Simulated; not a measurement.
PbI₂ (CdI2 type, P-3m1) at seven volumes, DFT-LDA with PAW potentials, shape and atoms relaxed at each. One row is withheld.

| V (Å³/atom) | P (GPa) | gap on the k-mesh (eV) |
|---|---|---|
| 35.603 | 2.30 | 1.71 |
| 36.777 | 1.34 | 1.77 |
| 37.951 | ? | ? |
| 39.125 | 0.00 | 1.90 |
| 40.298 | -0.44 | 1.97 |
| 41.472 | -0.70 | 2.05 |
| 42.646 | -0.89 | 2.13 |

Problem. Fit the shown pressures and predict the withheld one.

Solution. P = (3/2)B₀(x^(7/2) − x^(5/2))[1 + (3/4)(B′ − 4)(x − 1)] with x = (V₀/V)^(2/3). Least squares on the six rows gives V₀ = 39.118 Å³/atom, B₀ = 16.1 GPa, B′ = 9.49. At V = 37.951, x = 1.0204 and P = 0.56 GPa. The run itself gave 0.58 GPa.

Problem. Do the same for the gap.

Solution. A parabola in y = ln(V/V₀) gives E_g = 1.90 + (2.3)y + (4)y² eV; at y = -0.0303 that is 1.83 eV. The run gave 1.84 eV.

Symmetry was held in the LDA relaxation. A crystal of weakly bound layers computed without a dispersion correction: the cell and the soft elastic constants depend strongly on that. Spin–orbit coupling is left out wherever it is not named.

Potentials: the later of the program's two PAW sets.
